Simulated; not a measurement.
K2PdF6 (P-3m1), relaxed with PBEsol (plane waves, PAW): a = 5.7217 Å, b = 5.7217 Å, c = 4.6734 Å, α = 90.00°, β = 90.00°, γ = 120.00°.

```
Quantity              Value
--------------------  -----
gap (eV)               2.12
B₀ by P(V) fit (GPa)   24.1
```

Q: The same phase is relaxed and computed with HSE06 in the same code. What are the cell and these values now?

A: a = b = 5.783 Å, c = 4.740 Å, α = β = 90.00°, γ = 120.00°.

- gap (eV) = 4.56
- B₀ by P(V) fit (GPa) = 22.9

Standing as an ambient phase not checked: K2PdF6, P-3m1 (K on 2d, Pd on 1a, F on 6i). All cells were relaxed under the symmetry of their starts (and spin orders); stability against distortions was not tested throughout. Rows with no word on spin ran without spin polarisation. Spin–orbit coupling is left out wherever it is not named.

Potentials: the later of the program's two PAW sets.

The program is a plane-wave DFT code.
